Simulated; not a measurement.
SnSb, a known structure type with other elements, at an estimated volume

```xyz
2
Lattice="0.0000 3.2683 3.2683 3.2683 0.0000 3.2683 3.2683 3.2683 0.0000" Properties=species:S:1:pos:R:3 pbc="T T T"
Sn    0.0000    0.0000    0.0000
Sb    1.6342    1.6342    1.6342
```

Method: PBE, no spin polarisation; PAW, plane waves to 420 eV, 9×9×9 Γ-centred mesh, fermi-dirac occupations (width 0.1 eV), atoms fixed.

Problem. What does the stress say?

Solution. The pressure is 6.5 GPa (compression positive), so with the atoms held at these fractions the cell would first expand.

Problem. Metal or insulator?

Solution. It is a metal, with about 2 states/eV a cell as the mean within 0.25 eV of the Fermi level, mostly Sb p (41 %), Sn p (27 %) and Sn s (18 %).

Problem. Is it stable against the elements?

Solution. 0.29 eV an atom against the elements' usual phases (free molecules for gases, crystals otherwise, with no correction for O₂ or N₂), so at this geometry it isn't bound against them. Relaxing would lower it.

Problem. Describe some of the short contacts.

Solution. Sn–Sb at 2.83 Å: least valence density 0.36 e/Å³ and ELF 0.58 there. These are pseudo-fields; inside the PAW spheres they differ from the all-electron ones.

Origin: a known structure type with other elements, at an estimated volume, so it need not be a known compound.

Run time: the run behind this (2 atoms in its input) took 14 s of wall time on one thread (processor not recorded). The program was a development build.
